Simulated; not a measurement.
Q: Monolayer MoN$_{4}$Si$_{2}$ (MA2Z4 (prismatic core, outer Z over the empty site)-type, P-6m2 in the vacuum cell, 7 atoms) is relaxed with r²SCAN+D4 in a plane-wave PAW code. What in-plane lattice and thickness result?

A: a = 2.888 Å; 6.94 Å between the outermost nuclei.

Band gap: 1.90 eV (indirect). Valence-band maximum: at Γ. Conduction-band minimum: at K. Ionisation potential (Kohn–Sham): 5.43 eV. Electron effective mass, in the valley at K: 0.41 mₑ. Hole effective mass, in the valley at Γ: 1.4 mₑ. Gap with spin–orbit coupling: 1.90 eV. HSE06 gap on the r²SCAN+D4 cell: 2.37 eV. HSE06 ionisation potential: 5.86 eV.

The layer was typed in or built on a layer type; whether it exists free-standing was not checked. The cell was relaxed with r²SCAN+D4 under the symmetry of its start; whether a distortion lowers the energy is not shown. The run is not spin-polarised. Scalar-relativistic: spin–orbit coupling is off unless named, which matters more the heavier the elements.

Potentials: the later of the program's two PAW sets.
